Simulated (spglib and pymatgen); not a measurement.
**AgRhO2: one structure**

The cell below is in an arbitrary setting: basis, origin, orientation and order of atoms are not standard.

```
AgRhO2
1.0
    1.55922     2.70065     0.00000
    0.00000     3.60086     6.33312
    1.55922     0.90022     6.33312
Ag O Rh
1 2 1
Direct
  0.51885   0.78369   0.95522
  0.29280   0.89671   0.18127
  0.74489   0.67067   0.72918
  0.51885   0.28369   0.95522
```

Task: What is the symmetry of this crystal? Give space group, standard cell and sites.

Result: Trigonal, point group -3m, Pearson symbol hR4; the primitive cell holds 4 atoms. Sites, in one of the equivalent choices of origin:

Space group R-3m, hexagonal axes (No. 166); a = 3.118 Å, b = 3.118 Å, c = 18.999 Å, α = 90.00°, β = 90.00°, γ = 120.00°

```csv
atom,site,symmetry,x,y,z
Ag,3a,-3m,0.0000,0.0000,0.0000
Rh,3b,-3m,0.0000,0.0000,0.5000
O,6c,3m,0.0000,0.0000,0.1130
```

Structure: Materials Project mp-1018033, relaxed with DFT. By spglib and pymatgen, symprec 0.01 Å.
